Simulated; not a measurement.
Q: ZrIr3 (Cu3Au type, space group No. 221) is relaxed with the unnamed program at the PBEsol level (PAW). What lattice parameters of the conventional cell result?

A: a = 3.933 Å.

Space group Pm-3m (Cu3Au type). The workflow started from an entry of the Crystallography Open Database (COD). Whether it is the stable phase at ambient conditions was not checked. The cell was relaxed with PBEsol under the symmetry of its start; its stability against distortions is not shown here. No spin polarisation was allowed. Scalar-relativistic: spin–orbit coupling is off unless named, which matters more the heavier the elements.

Potentials: the later of the program's two PAW sets.
